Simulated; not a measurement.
Infrared lines of transverse zone-centre modes from plane-wave PAW r²SCAN:

ω (cm⁻¹): 105 (vw), 107 (vw), 138 (s), 158 (s), 167 (s), 187 (w), 226 (vw), 252 (w), 275 (s), 277 (m), 292 (s), 311 (vs), 313 (w), 321 (vs), 323 (vs), 354 (s), 358 (m), 383 (w), 414 (w), 471 (s), 477 (m), 501 (m), 530 (vw)

### Question
Which compound is it?
A) CdO, rock salt
B) ZrSiO4, I4_1/amd (Zr on 4a, Si on 4b, O on 16h)
C) LaScO3, Pnma (La on 4c, O on 8d, Sc on 4b, O on 4c)
D) TiPbO3, cubic perovskite

### Answer
C, LaScO3, Pnma (La on 4c, O on 8d, Sc on 4b, O on 4c)

The cell was relaxed with r²SCAN under the symmetry of its start. The run is not spin-polarised. Scalar-relativistic: spin–orbit coupling is off unless named, which matters more the heavier the elements.

Potentials: the later of the program's two PAW sets.
